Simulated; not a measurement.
La₂B:
```xyz
3
Lattice="1.9185 1.1076 6.5456 -1.9185 1.1076 6.5456 0.0000 -2.2152 6.5456" Properties=species:S:1:pos:R:3 pbc="T T T"
La     0.0000     0.0000    14.5832
La     0.0000     0.0000     5.0536
B      0.0000     0.0000     0.0000
```

Relaxed with PBEsol. Special points in fractions of this cell's reciprocal vectors: Γ (0.000, 0.000, 0.000); T (0.500, 0.500, 0.500); H2 (0.814, 0.186, 0.500); H0 (0.500, -0.186, 0.186); L (0.500, 0.000, 0.000); S0 (0.343, -0.343, 0.000); S2 (0.657, 0.000, 0.343); F (0.500, 0.000, 0.500).

Question: List the band energies nearest the Fermi level at these points for PBEsol in a plane-wave PAW code.

Answer: In eV from the Fermi level; about four levels below and three above (degenerate sets whole), none deeper than 8.9 eV; points with the same levels are listed once.

```tsv
k	below	above
Γ	-2.42 -0.60 -0.60 -0.47	1.47 1.81 1.81
T	-2.72 -0.53 -0.53 -0.19	0.63 1.72 1.86 1.86 1.86
H2	-4.71 -1.36 -0.93 -0.21	0.45 0.57 1.18
L	-1.73 -0.74 -0.36 -0.14	0.58 1.03 1.80
S0	-4.70 -1.28 -0.97 -0.13	0.22 0.82 1.08
F	-2.22 -0.86 -0.45 -0.37	0.59 1.97 2.16
```

Space group R-3m. The start of the workflow was typed in or built on a structure type; neither database checked (COD, Materials Project) lists it. Whether it is the stable phase at ambient conditions was not checked. The cell was relaxed with PBEsol under the symmetry of its start; whether a distortion lowers the energy is not shown. Its formation energy is positive at this level, so the cell may be metastable or incomplete. Spin–orbit coupling is left out wherever it is not named.

Potentials: the earlier of the program's two PAW sets. The files were generated under PBE; for other functionals the program regenerates the frozen cores, and for LDA and PBEsol the local potential too.
